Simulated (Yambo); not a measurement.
CsICl2 (space group R-3m, No. 166) under isotropic strain of +2 % on all lattice vectors; a = b = c = 5.558 Å, α = β = γ = 69.50°. With the G0W0 scissor the direct gap on the mesh is 4.98 eV. Axes are Cartesian, with cell vectors (Å) (3.17, 1.83, 4.18), (-3.17, 1.83, 4.18), (0.00, -3.66, 4.18).

Can the lowest exciton of this BSE run be trusted, and with what binding energy? (Yambo, PBEsol bands; 4×4×4 mesh, 8 valence and 11 conduction bands, static screening with 68 bands and a 4 Ry block, scissor 2.46 eV, Tamm-Dancoff.)

The mesh holds a bound state, but the numbers are provisional. These are vertical excitations (zero momentum); the indirect quasiparticle gap, about 4.68 eV, is smaller than the direct one (4.99 eV on the GW mesh). The lowest state lies at 3.11 eV (dark for light along x, 2 states within 2 meV), the direct quasiparticle gap on this mesh at 4.98 eV. Its binding energy, counted from that gap, is 1.87 eV; it spreads over about 60 k points of the mesh. Convergence with the mesh was not shown. The first optically allowed state is at 4.31 eV. The scissor comes from a G0W0 run whose convergence isn't established. Spin-orbit coupling is left out, which matters for elements this heavy: edges can move by tenths of an eV.

Geometry strained from the cell relaxed with PBEsol, atoms relaxed again.
